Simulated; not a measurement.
InPS$_{4}$:
Space group I-4 (No. 82); a = 5.8583 Å, b = 5.8583 Å, c = 9.1515 Å, α = 90.00°, β = 90.00°, γ = 90.00°

| atom | site | symmetry | x | y | z |
|---|---|---|---|---|---|
| S | 8g | 1 | 0.3036 | 0.2266 | 0.1315 |
| In | 2a | -4.. | 0.0000 | 0.0000 | 0.0000 |
| P | 2d | -4.. | 0.5000 | 0.0000 | 0.2500 |
(The calculation used a cell of 6 atoms; values per cell refer to that cell.)

Relaxed at zero pressure with plane-wave PAW PBE.

Q: The volume is raised by 3 % and shape and atoms relax at that volume. What pressure results, and how do the axes share the change?

A: -0.4 GPa; a 1.2 %, b 1.2 %, c 0.6 %; the energy rises by 1 meV/atom.

Q: Give the new structure.

A: 
Space group I-4 (No. 82); a = 5.9271 Å, b = 5.9271 Å, c = 9.2084 Å, α = 90.00°, β = 90.00°, γ = 90.00°

| atom | site | symmetry | x | y | z |
|---|---|---|---|---|---|
| S | 8g | 1 | 0.3019 | 0.2211 | 0.1323 |
| In | 2a | -4.. | 0.0000 | 0.0000 | 0.0000 |
| P | 2d | -4.. | 0.5000 | 0.0000 | 0.2500 |

The phase is kept; no other phase was compared at this pressure.

The workflow started from an entry of the Crystallography Open Database (COD). Whether it is the stable phase at ambient conditions was not checked. The cell was relaxed with PBE under the symmetry of its start; whether a distortion lowers the energy is not shown.

Potentials: the later of the program's two PAW sets.
